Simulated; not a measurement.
# AcAs (CsCl-type structure)

Computed with an electronic-structure code (plane waves, PAW, 600 eV cutoff): PBEsol, scalar-relativistic, no spin polarisation, Γ-centred 8×8×8 mesh, 0.05 eV Gaussian smearing. The datasets are the program's generated set soft_2.

```yaml
crystal:
  lattice:
    - [3.81175, 0.00000, 0.00000]
    - [0.00000, 3.81175, 0.00000]
    - [0.00000, 0.00000, 3.81175]
  atoms:
    - { symbol: Ac, position: [0.00000, 0.00000, 0.00000] }
    - { symbol: As, position: [0.50000, 0.50000, 0.50000] }
```

The cell came from substitution into a structure type; whether the compound takes it is for experiment to say.

The cell above was scaled in volume, its shape and atoms being fixed by the lattice's symmetry. Energies are counted from the cell above.

```json
{"V (Å³/atom)": "26.58", "ΔE (meV/atom)": "9.9", "P (GPa)": "2.9"}
{"V (Å³/atom)": "27.14", "ΔE (meV/atom)": "2.4", "P (GPa)": "1.4"}
{"V (Å³/atom)": "27.69", "ΔE (meV/atom)": "0.0", "P (GPa)": "0.0"}
{"V (Å³/atom)": "28.25", "ΔE (meV/atom)": "2.2", "P (GPa)": "-1.3"}
{"V (Å³/atom)": "28.80", "ΔE (meV/atom)": "8.7", "P (GPa)": "-2.4"}
```

What do the points give for the equilibrium volume, the bulk modulus and its pressure derivative (third-order Birch–Murnaghan)?

V0 = 27.69 Å³/atom, B0 = 67 GPa, B0′ = 3.8.

B0·V0 = 67.0 GPa × 27.69 Å³ = 11.58 eV/atom sets the scale: near the minimum ΔE ≈ ½ B0 V0 x², with x = V/V0 − 1, and a pressure of 0.7 GPa squeezes the volume by about 1 %. At the ends of the curve: x = −4.0 % predicts 9.3 meV/atom and the run gives 9.9; x = +4.0 % predicts 9.2 meV/atom and the run gives 8.7. Compression costs more and expansion less than the parabola says, since the crystal stiffens as it shrinks; B0′ measures that.

For elements this heavy, spin–orbit coupling would shift levels and gaps; it isn't included here. The run is a metal.

Cost: 5 of the runs behind this (PBEsol single point; inputs of 2 atoms) took 6.5 to 17 s of wall time each (median 7 s), on 4 threads (processor not recorded). The program was a development build.
